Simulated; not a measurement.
MgO (rock salt, Fm-3m) at seven volumes, DFT-HSE06 with PAW potentials, scaled uniformly. One row is withheld.

```
V (Å³/atom)  P (GPa)  gap on the k-mesh (eV)
-----------  -------  ----------------------
8.438          19.05                    7.63
8.717          11.67                    7.25
8.995           5.37                    6.89
9.273          -0.05                    6.56
9.551          -4.69                    6.25
9.829          -8.68                    5.96
10.108             ?                       ?
```

Fit the shown pressures and predict the withheld one.

P = (3/2)B₀(x^(7/2) − x^(5/2))[1 + (3/4)(B′ − 4)(x − 1)] with x = (V₀/V)^(2/3). Least squares on the six rows gives V₀ = 9.271 Å³/atom, B₀ = 167 GPa, B′ = 4.06. At V = 10.108, x = 0.9440 and P = -12.11 GPa. The run itself gave -12.11 GPa.

Do the same for the gap.

A parabola in y = ln(V/V₀) gives E_g = 6.56 + (-10.7)y + (7)y² eV; at y = 0.0864 that is 5.69 eV. The run gave 5.68 eV.

The HSE06 relaxation kept the symmetry of its start. It started from rock salt, which an earlier PBEsol relaxation had reached from a much larger tenorite-type cell.

Potentials: the later of the program's two PAW sets.
